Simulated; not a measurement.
SrCu2As2:
```yaml
crystal:
  lattice:
    - [-2.10066, 2.10066, 5.50611]
    - [2.10066, -2.10066, 5.50611]
    - [2.10066, 2.10066, -5.50611]
  atoms:
    - { symbol: Sr, position: [0.00000, 0.00000, 0.00000] }
    - { symbol: Cu, position: [0.25000, 0.75000, 0.50000] }
    - { symbol: Cu, position: [0.75000, 0.25000, 0.50000] }
    - { symbol: As, position: [0.62921, 0.62921, 0.00000] }
    - { symbol: As, position: [0.37079, 0.37079, 0.00000] }
```

Relaxed with PBE. Special points in fractions of this cell's reciprocal vectors: Γ (0.000, 0.000, 0.000); X (0.000, 0.000, 0.500); P (0.250, 0.250, 0.250); N (0.000, 0.500, 0.000); M (0.500, 0.500, -0.500); S (0.286, 0.714, -0.286); S0 (-0.286, 0.286, 0.286); R (-0.073, 0.073, 0.500); G (0.500, 0.500, -0.073).

Problem. List the band energies nearest the Fermi level at these points for PBE (plane waves, PAW).

Solution. In eV from the Fermi level; about four levels below and three above (degenerate sets whole), none deeper than 8.9 eV; points with the same levels are listed once.

```json
[
 {"k": "Γ", "below": "-2.70 -2.34 -2.06 -2.06", "above": "0.02 0.02 0.61"},
 {"k": "X", "below": "-2.19 -2.11 -2.06 -0.55", "above": "2.57 3.17 5.02"},
 {"k": "P", "below": "-2.30 -2.30 -2.07 -2.07 -0.80", "above": "3.85 3.93 3.93"},
 {"k": "N", "below": "-2.62 -1.12 -0.82 -0.04", "above": "0.08 1.98 2.69"},
 {"k": "M", "below": "-2.08 -2.08 -1.09 -1.04", "above": "0.35 0.82 0.82"},
 {"k": "S", "below": "-2.99 -2.22 -1.43 -1.23", "above": "0.36 1.02 1.87"},
 {"k": "R", "below": "-2.11 -2.06 -2.02 -0.48", "above": "2.71 3.14 5.23"}
]
```

Space group I4/mmm. The first step of the workflow began from a Materials Project structure, measured or hypothetical; the Crystallography Open Database copy checked does not list it. Its standing as an ambient phase is unchecked. The cell was relaxed with PBE under the symmetry of its start; of distortions, only those at the zone centre were tested, and some modes there are weakly imaginary. No spin polarisation was allowed. Spin–orbit coupling is left out wherever it is not named.

Potentials: the later of the program's two PAW sets.
